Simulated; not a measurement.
## Sensitivity of the gradients in Bi₂S₃ to the input

Cell: an entry of the Crystallography Open Database (COD) (listed for 7.2 GPa), taken as it stands.

```cif
data_Bi2S3
_symmetry_space_group_name_H-M 'Pnma'
_symmetry_Int_Tables_number 62
_cell_length_a 10.7010
_cell_length_b 3.8655
_cell_length_c 10.5650
_cell_angle_alpha 90.000
_cell_angle_beta 90.000
_cell_angle_gamma 90.000
loop_
_atom_site_label
_atom_site_type_symbol
_atom_site_symmetry_multiplicity
_atom_site_Wyckoff_symbol
_atom_site_fract_x
_atom_site_fract_y
_atom_site_fract_z
Bi1 Bi 4 c 0.9971 0.2500 0.6744
Bi5 Bi 4 c 0.3275 0.2500 0.4674
S9 S 4 c 0.0493 0.2500 0.1296
S13 S 4 c 0.3745 0.2500 0.0607
S17 S 4 c 0.2232 0.2500 0.7990
```

One atom of each set is listed.

Reference run. Computed with an electronic-structure code: DFT, PBE, plane waves and PAW, scalar-relativistic, 420 eV cutoff, Γ-centred 3×7×3 k-points, Fermi–Dirac smearing 0.02 eV.

Q: The input is changed as follows: `scf.eigensolver.kind`: not typed → davidson; `basis.precision`: not typed → f64; `scf.occupations.width`: 0.02 → 0.15; `kpoints.mp_grid.shift`: not typed → [0.5, 0.5, 0.5]. What happens to V_zz (10²¹ V/m²) and η?

A: 

| site | V_zz reference | η reference | V_zz changed | η changed |
| --- | --- | --- | --- | --- |
| Bi1 | 1.47 | 0.08 | 1.39 | 0.11 |
| Bi5 | -16.60 | 0.04 | -16.58 | 0.03 |
| S9 | -2.74 | 0.80 | -2.70 | 0.82 |
| S13 | -5.82 | 0.03 | -5.83 | 0.04 |
| S17 | 1.69 | 0.33 | 1.72 | 0.30 |

The largest change of V_zz is on Bi1, from 1.47 to 1.39. In per cent, |V_zz| changes by -6 to 0 on Bi, -1 to +2 on S (all sites that start above 0.5). SCF iterations: 7 and 6.

On the reference run: At this cell the PBE pressure is 11 GPa, so with PBE the cell would grow if it were relaxed. The largest force is 0.5 eV/Å, so the atoms aren't at the calculated equilibrium and relaxing them would move these values. Spin–orbit coupling is left out, which by the program's warning shifts gradients at and beside heavy atoms such as Bi by some per cent, and by up to a factor of two.

Timing: of two timed runs behind this (inputs of 20 atoms), the shorter took 33 s of wall time and the longer 51 s, on 2 threads of Arm Neoverse V2. Launch command: `dft run input.yaml --threads 2 --pin off --max-ram 5120MiB --backend cpu --events-out ev --progress --plain --runs-dir out`. The hosts were shared with other jobs. The program was a development build.
